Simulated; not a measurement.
## SnTe and its competing phases

All numbers below come from an electronic-structure code, DFT PBE, scalar-relativistic, plane waves, PAW. Settings: cutoff 420 eV, Γ-centred meshes spaced at most about 0.3 Å⁻¹ (2π included), Gaussian smearing. No spin polarisation.

The zero of energy is the elements' standard structures at the same level; no fitted shifts are applied. The references include grey tin.

Temperature and zero-point effects are left out. These runs have no spin–orbit coupling, which can matter for Te. The reference form of Te is held partly by dispersion forces, which this level lacks.

The competitors are the elements and 3 reference phases of this chemical system (from databases or known types: Sn3Te, SnTe, SnTe3), relaxed at the same level; other known phases may be missing.

The candidate was reached from: CdSe type (P6_3mc).

```cif
data_structure
_symmetry_space_group_name_H-M 'P6_3mc'
_symmetry_Int_Tables_number 186
_cell_length_a 5.4250
_cell_length_b 5.4250
_cell_length_c 6.5114
_cell_angle_alpha 90.000
_cell_angle_beta 90.000
_cell_angle_gamma 120.000
_cell_volume 165.96
loop_
_atom_site_label
_atom_site_type_symbol
_atom_site_symmetry_multiplicity
_atom_site_Wyckoff_symbol
_atom_site_fract_x
_atom_site_fract_y
_atom_site_fract_z
_atom_site_occupancy
Sn1 Sn 2 b 0.33333 0.66667 0.95482 1
Te1 Te 2 b 0.33333 0.66667 0.43018 1
```

Task: Is it stable, and against what?

Result: Not the lowest form: another structure of the same formula lies lower. Its formation energy is -0.172 eV/atom. The lowest competing phase at this composition is this:

```json
{"phase": "SnTe", "space group": "Fm-3m (No. 225)", "source": "Materials Project", "share of atoms": "1.0000", "ΔE_f (eV/atom)": "-0.288"}
```

The candidate lies 116 meV/atom above this phase. The candidate matches no cell in the subsets of the Crystallography Open Database and the Materials Project at hand. It is metastable at best. Whether it is a true minimum wasn't tested by phonons.
